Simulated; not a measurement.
C:
```
CELL_PARAMETERS angstrom
      1.22942     0.70980     7.87482
     -1.22942     0.70980     7.87482
      0.00000    -1.41961     7.87482
ATOMIC_POSITIONS crystal
  C  0.92265 0.92265 0.92265
  C  0.07735 0.07735 0.07735
  C  0.25597 0.25597 0.25597
  C  0.74403 0.74403 0.74403
```

Relaxed with PBEsol. Special points in fractions of this cell's reciprocal vectors: Γ (0.000, 0.000, 0.000); T (0.500, 0.500, 0.500); H2 (0.828, 0.172, 0.500); H0 (0.500, -0.172, 0.172); L (0.500, 0.000, 0.000); S0 (0.336, -0.336, 0.000); S2 (0.664, 0.000, 0.336); F (0.500, 0.000, 0.500).

Question: List the band energies nearest the Fermi level at these points for the unnamed program at the PBEsol level (PAW).

Answer: In eV from the Fermi level; about four levels below and three above (degenerate sets whole), none deeper than 8.9 eV; points with the same levels are listed once.

| k | below | above |
|---|---|---|
| Γ | -3.02 -3.02 -3.01 -3.01 | 3.20 7.47 8.34 8.34 |
| T | -3.02 -3.02 -3.01 -3.01 | 4.53 5.20 8.33 8.33 |
| H2 | -0.26 -0.16 | 0.01 0.33 9.92 |
| L | -6.45 -6.44 -2.59 -2.22 | 1.41 1.90 7.38 |
| S0 | -0.22 -0.10 -0.01 | 0.26 9.92 10.81 |
| F | -6.45 -6.44 -2.44 -2.38 | 1.64 1.65 7.35 |

Space group R-3m. The workflow started from a Materials Project entry (that database holds measured and hypothetical structures alike); the Crystallography Open Database files this formula in space group No. 166, but the cells were not matched. It is not the phase usual at ambient conditions (space group No. 194, 227). The PBEsol relaxation kept the symmetry of its start; whether a distortion lowers the energy is not shown. A crystal of weakly bound layers computed without a dispersion correction: the cell and the soft elastic constants depend strongly on that. The Fermi level of a semimetal is unsure by some 0.05 eV on such meshes.

Potentials: the later of the program's two PAW sets.
